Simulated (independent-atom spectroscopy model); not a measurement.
# X-ray reflectivity of Sc / Ni / CoSi₂ / W / GaN

Simulated: specular X-ray reflectivity by Parratt recursion with Névot-Croce roughness and Henke factors; no beam divergence or background; θ is the grazing angle of incidence, not 2θ. Photon energy 8047.8 eV; layers from the top.

| layer | density (g/cm³) | thickness (nm) | roughness of its top (nm) |
| --- | --- | --- | --- |
| Sc | 2.98 | 5.12 | 0.54 |
| Ni | 7.72 | 8.1 | 0.7 |
| CoSi₂ | 4.92 | 25.1 | 0.54 |
| W | 17.03 | 5.78 | 0.63 |
| GaN | 6.15 | substrate | 0.39 |

(θ (°), log₁₀ R): (0.070, -0.01), (0.090, -0.02), (0.110, -0.02), (0.130, -0.03), (0.150, -0.03), (0.170, -0.04), (0.190, -0.04), (0.210, -0.05), (0.230, -0.05), (0.250, -0.06), (0.270, -0.07), (0.290, -0.09), (0.310, -0.12), (0.330, -0.30), (0.350, -0.23), (0.370, -0.31), (0.390, -1.25), (0.410, -0.71), (0.430, -0.46), (0.450, -0.54), (0.470, -0.85), (0.490, -1.13), (0.510, -0.92), (0.530, -0.77), (0.550, -0.78), (0.570, -0.94), (0.590, -1.23), (0.610, -1.29), (0.630, -1.17), (0.650, -1.19), (0.670, -1.39), (0.690, -1.66), (0.710, -1.63), (0.730, -1.56), (0.750, -1.69), (0.770, -2.17), (0.790, -2.96), (0.810, -2.29), (0.830, -2.03), (0.850, -2.10), (0.870, -2.45), (0.890, -2.89), (0.910, -2.84), (0.930, -2.83), (0.950, -3.14), (0.970, -3.24), (0.990, -2.84), (1.010, -2.69), (1.030, -2.82), (1.050, -3.18)

The reflectivity stays below one half from 0.37° on. Away from its ends the grid shows 8 minima deeper than 0.02 in log₁₀ R, and log₁₀ R is -3.2 at 1.05°.
